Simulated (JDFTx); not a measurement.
* **surface**: MoC(0001), C outermost, slab composition Mo3C4
* **bulk**: MoC, P-6m2, lattice of mp-2305 (not re-optimised)
* **slab**: 7 atoms in 7 planes, 1x1, 7.8 Å between the outermost planes
* **in-plane cell**: 2.912 × 2.912 Å, 7.34 Å²
* **cell height**: 24.5 Å
* **sampling**: 8×8×1 k mesh, Fermi smearing 0.01 Ha, no spin polarisation

Whether this polymorph is the ambient one wasn't checked.

Profiles through the double layer of this slab, charged, in linear PCM (GLSSA13), water, 2 M NaCl; PBE, GBRV ultrasoft potentials, plane waves to 20/100 Ha, a modified build of JDFTx. z is the height above the outermost atoms, φ the plane-averaged electrostatic potential energy of an electron (zero in the bulk liquid), ρ_b the bound charge of solvent and ions, s the cavity shape function (0 in the solid, 1 in the liquid).

```csv
z (Å),n (e/Å³),s,φ (eV),ρ_b (10⁻³ e/Å³)
0.84,0.1111,0.00,-1.164,-0.23
1.30,0.0253,0.00,-0.375,-3.36
1.75,0.0054,0.15,-0.024,-2.47
2.21,0.0012,0.89,-0.010,0.97
2.66,0.0003,1.00,-0.008,0.31
3.11,0.0001,1.00,-0.006,0.06
3.57,0.0000,1.00,-0.005,0.01
4.02,0.0000,1.00,-0.004,0.00
4.47,0.0000,1.00,-0.003,0.00
4.93,0.0000,1.00,-0.003,0.00
5.38,0.0000,1.00,-0.002,0.00
5.84,0.0000,1.00,-0.002,0.00
6.29,0.0000,1.00,-0.001,0.00
6.74,0.0000,1.00,-0.001,0.00
7.20,0.0000,1.00,-0.001,0.00
7.65,0.0000,1.00,-0.001,0.00
8.10,0.0000,1.00,-0.001,0.00
```

Problem. Is the electrode positively or negatively charged, and roughly by how much?

Solution. Positively: σ = 3.4 μC/cm² per face. The liquid's bound charge is of the opposite sign overall, and far from the surface φ decays with the screening length (2.1 Å).
